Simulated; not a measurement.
An input:

Input:
```yaml
crystal:
  lattice:
    - [4.6244799309, 0.0, 0.0]
    - [-2.3122399655, 4.0049170995, 0.0]
    - [0.0, 0.0, 5.9030804123]
  atoms:
    - { symbol: Te, position: [0.2532591894, 0.0, 0.3333333333] }
    - { symbol: Te, position: [0.0, 0.2532591894, 0.6666666667] }
    - { symbol: Te, position: [0.7467408106, 0.7467408106, 0.0] }
kpoints:
  mp_grid: { grid: [7, 7, 5] }
hamiltonian:
  xc: r2scan
  pseudopotentials: { kind: paw }
scf:
  occupations: { method: gaussian, width: 0.01 }
relax:
  f_tol: 0.01
  max_steps: 60
  cell: { stress_tol: 0.004 }
output: { eigenvalues: true }
```

### Question
How many symmetry operations and irreducible k-points will the run report?

### Answer
6 operations, 32 of 245 k-points.

### Question
With a cutoff of 500 eV, how many plane waves at Γ?

### Answer
2799.

It took about 80 core-seconds (a rough figure) on shared server cores.

Space group P3_121 (trigonal Se type). The r²SCAN relaxation kept the symmetry of its start. A crystal of weakly bound chains computed without a dispersion correction: the cell and the soft elastic constants depend strongly on that. Scalar-relativistic: spin–orbit coupling is off unless named, which matters more the heavier the elements.

Potentials: the later of the program's two PAW sets.

The program is a plane-wave DFT code.
